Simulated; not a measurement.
# Pressure against volume in Na3GeBH2

It was reached by relaxing an invented guess, and it needn't be the stable form of this composition.

Theory: DFT PBE, scalar-relativistic, plane waves, PAW. Plane waves to 420 eV, a 6×6×8 mesh through Γ for the 7-atom cell and 0.10 eV Gaussian smearing; no spin polarisation.

```yaml
crystal:
  lattice:
    - [4.09425, -3.64976, 0.00000]
    - [4.09425, 3.64976, 0.00000]
    - [-3.15683, 0.00000, 4.03822]
  atoms:
    - { symbol: Na, position: [0.04503, 0.48436, 0.11387] }
    - { symbol: Na, position: [0.48436, 0.04503, 0.11387] }
    - { symbol: Na, position: [0.69911, 0.69911, 0.55256] }
    - { symbol: Ge, position: [0.41633, 0.41633, 0.77489] }
    - { symbol: B, position: [0.11090, 0.11090, 0.40541] }
    - { symbol: H, position: [0.02821, 0.02821, 0.10391] }
    - { symbol: H, position: [0.97302, 0.97302, 0.43748] }
```

The cell was set to several volumes, with shape and atoms relaxed at each where symmetry leaves them free. Pressure is positive in compression, and energies count from the lowest row. No row has a gap on its mesh.

```csv
row,V (Å³/atom),P (GPa),ΔE (meV/atom)
1,15.172,3.14,18.1
2,15.689,2.15,9.5
3,16.206,?,?
4,16.724,0.60,0.9
5,17.241,-0.01,0.0
6,17.758,-0.52,0.8
7,18.275,-0.93,3.2
8,18.965,-1.37,8.1
```

Question: Find B = −V·ΔP/ΔV from rows 4 and 6 and from rows 1 and 2, and from the two its slope B′ and its value B0 at zero pressure.

Answer: Rows 4 and 6 give −(16.724 + 17.758)/2 × (-0.52 − (0.60))/(17.758 − 16.724) = 18.7 GPa at a mean pressure of 0.04 GPa. Rows 1 and 2 give −(15.172 + 15.689)/2 × (2.15 − (3.14))/(15.689 − 15.172) = 29.5 GPa at a mean pressure of 2.65 GPa. So B′ = (29.5 − 18.7)/(2.65 − (0.04)) = 4.14 and B0 = 18.7 − 4.14 × (0.04) = 18.5 GPa. A third-order Birch–Murnaghan fit to all the energies gives B0 = 18.1 GPa and B′ = 4.9.

Question: Estimate the pressure and energy of row 3.

Answer: From row 5, V0 = 17.241 × (1 + (-0.01)/18.5) = 17.232 Å³/atom. Murnaghan's form P = (B0/B′)·[(V0/V)^B′ − 1] gives (18.5/4.14) × [(17.232/16.206)^4.14 − 1] = 1.29 GPa; the computed pressure is 1.31 GPa, so the estimate is off by -0.02 GPa. The work of compression from row 4, with the mean of the two pressures, gives ΔE = 0.9 + (1.29 + 0.60)/2 × (16.724 − 16.206)/160.2 × 1000 = 4.0 meV/atom (1 eV/Å³ = 160.2 GPa); the computed value is 4.0 meV/atom.

The zero gap may come from the functional, which often closes small gaps, or the cell may be a true semimetal. All volumes keep the k mesh of the relaxed cell. A later test with randomly moved atoms came back to the same energy, though modes that don't fit the test's cell weren't probed.

Run times: 9 of the runs behind this (inputs of 7 atoms; 1 unconverged or failed) lasted 1.8 to 4.1 min of wall time each (median 3.3 min), on one thread of Intel Xeon at 2.7 GHz. For example: PBE fixed-volume relaxation (7 runs), 2 to 3.6 min each; PBE cell relaxation, 4.1 min. Launch command: `dft run input.yaml --threads 1 --pin off --max-ram 2560MiB --backend cpu --events-out ev --progress --plain --runs-dir out`. The times give a sense of scale, and aren't a controlled comparison. The hosts were shared, so the times are rough. The program was a development build.
